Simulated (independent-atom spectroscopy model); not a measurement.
Model calculation of the refractive index n = 1 − δ + i β from Henke atomic scattering factors, independent atoms; the tables cover 30 eV to 30 keV.

The intended calculation: TiTlWO₅F, density 6.294 g/cm³, photon energy 12398.4 eV.

Q: This was typed. What does the program do?

```yaml
formula: TiTlWO5F
density: 6.294   # g/cm3
photon_energy: 60000   # eV
```

A: It refuses the input: photon energy outside the tables. The typed 60000 eV is above 30 keV. The sound input gives δ = 6.724e-06 and β = 5.348e-07.
